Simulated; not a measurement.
GeSe$_{2}$:
```
CELL_PARAMETERS angstrom
      1.81435     1.04752     7.28484
     -1.81435     1.04752     7.28484
      0.00000    -2.09503     7.28484
ATOMIC_POSITIONS crystal
  Ge 0.00000 0.00000 0.00000
  Se 0.26395 0.26395 0.26395
  Se 0.73605 0.73605 0.73605
```

Relaxed with PBE. Special points in fractions of this cell's reciprocal vectors: Γ (0.000, 0.000, 0.000); T (0.500, 0.500, 0.500); H2 (0.820, 0.180, 0.500); H0 (0.500, -0.180, 0.180); L (0.500, 0.000, 0.000); S0 (0.340, -0.340, 0.000); S2 (0.660, 0.000, 0.340); F (0.500, 0.000, 0.500).

List the band energies nearest the Fermi level at these points for plane-wave PAW PBE.

In eV from the Fermi level; about four levels below and three above (degenerate sets whole), none deeper than 8.9 eV; points with the same levels are listed once.

```csv
k,below,above
Γ,-0.58 -0.58 -0.15 -0.15,0.83 3.20 4.07 4.07
T,-0.59 -0.59 -0.14 -0.14,1.48 3.11 4.07 4.07
H2,-4.29 -3.89 -1.21 -1.14,1.13 4.66 5.39
L,-2.82 -2.65 -1.27 -0.52,0.06 3.84 5.48
S0,-4.32 -3.95 -1.20 -1.16,1.14 4.83 5.21
F,-2.67 -0.95 -0.48 -0.15,4.02 4.78 5.12
```

Space group R-3m. A made-up cell: these elements were put on the sites of a structure type; neither database checked (COD, Materials Project) lists it. Its standing as an ambient phase is unchecked. The cell was relaxed with PBE under the symmetry of its start; its stability against distortions is not shown here. A crystal of weakly bound layers computed without a dispersion correction: the cell and the soft elastic constants depend strongly on that. Spin–orbit coupling is left out wherever it is not named.

Potentials: the later of the program's two PAW sets.
